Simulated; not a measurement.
SnS (rock salt)

```yaml
crystal:
  lattice:
    - [0.00000, 2.92437, 2.92437]
    - [2.92437, 0.00000, 2.92437]
    - [2.92437, 2.92437, 0.00000]
  atoms:
    - { symbol: Sn, position: [0.50000, 0.50000, 0.50000] }
    - { symbol: S, position: [0.00000, 0.00000, 0.00000] }
```

The slice is a {111} plane (indices of the conventional cell) through the point (0.000, 0.000, 0.000) (fractional), spanned by u = [100] and v = [-1 2 0] in vectors of this cell: u (4.14 Å) and v (7.16 Å, at 90° to u). It covers one period; positions are fractions (u, v).

The numbers are results of PBE (plane waves to 420 eV, PAW, scalar-relativistic), not measurements. k mesh 10×10×10. Inside the PAW spheres the values are not all-electron values, and peaks at nuclei hang on which shells count as valence. At this level the filled and empty bands of SnS come within about 0.03 eV of each other, with no overlap found. SnS was relaxed with its symmetry unable to fall. The relaxation of SnS began in P3_121 and ended in this group. This is one of several known forms of SnS; the measured ambient cells at hand have space group No. 62.

Problem. Predict the map of the electrostatic potential energy of an electron, from the cell's mean on the slice.

Solution. 
```
v \ u  0.00  0.12  0.25  0.38  0.50  0.62  0.75  0.88
-----  ----  ----  ----  ----  ----  ----  ----  ----
0.93      x     x   1.9   4.9   4.8   4.9   1.9     x
0.86   -1.3   1.9   4.7   4.6   4.1   4.6   4.7   1.9
0.79    4.8   5.0   5.1   4.7   4.3   4.7   5.1   5.0
0.71    4.3   4.7   5.1   5.0   4.8   5.0   5.1   4.7
0.64    4.1   4.6   4.7   1.9  -1.3   1.9   4.7   4.6
0.57    4.8   4.9   1.9     x     x     x   1.9   4.9
0.50    5.1   5.0  -0.9     x     x     x  -0.9   5.0
0.43    4.8   4.9   1.9     x     x     x   1.9   4.9
0.36    4.1   4.6   4.7   1.9  -1.3   1.9   4.7   4.6
0.29    4.3   4.7   5.1   5.0   4.8   5.0   5.1   4.7
0.21    4.8   5.0   5.1   4.7   4.3   4.7   5.1   5.0
0.14   -1.3   1.9   4.7   4.6   4.1   4.6   4.7   1.9
0.07      x     x   1.9   4.9   4.8   4.9   1.9     x
0.00      x     x  -0.9   5.0   5.1   5.0  -0.9     x
```

Values: electrostatic potential energy of an electron, from the cell's mean, in eV. Points within 1 Å of a nucleus are blanked (x), as the pseudised field means little there. The zero, the cell's mean, hangs on the PAW cores.
